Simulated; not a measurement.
TiTe2:
```yaml
crystal:
  lattice:
    - [1.84683, 1.06627, 6.54447]
    - [-1.84683, 1.06627, 6.54447]
    - [0.00000, -2.13253, 6.54447]
  atoms:
    - { symbol: Ti, position: [0.00043, 0.00043, 0.00043] }
    - { symbol: Te, position: [0.75639, 0.75639, 0.75639] }
    - { symbol: Te, position: [0.57648, 0.57648, 0.57648] }
```

This is the PBE+D3(BJ)-relaxed structure.

### Question
All from the unnamed program at the PBE+D3(BJ) level (PAW), unless another level is named. Give the electronic character.

### Answer
metallic (no gap).

### Question
Predict the density of states at the Fermi level.

### Answer
0.62 states/eV per atom (mean over ±0.08 eV).

### Question
Give the formation energy from the elements (no fitted shifts).

### Answer
-0.58 eV/atom.

Space group R3m. A made-up cell: these elements were put on the sites of a structure type; neither database checked (COD, Materials Project) lists it. COD files the formula under space group No. 164. Whether it is the stable phase at ambient conditions was not checked. The cell was relaxed with PBE+D3(BJ) under the symmetry of its start; its stability against distortions is not shown here. The run is not spin-polarised. The references are the lowest solids computed at this level, not always the standard phases. Spin–orbit coupling is left out wherever it is not named.

Potentials: the later of the program's two PAW sets.
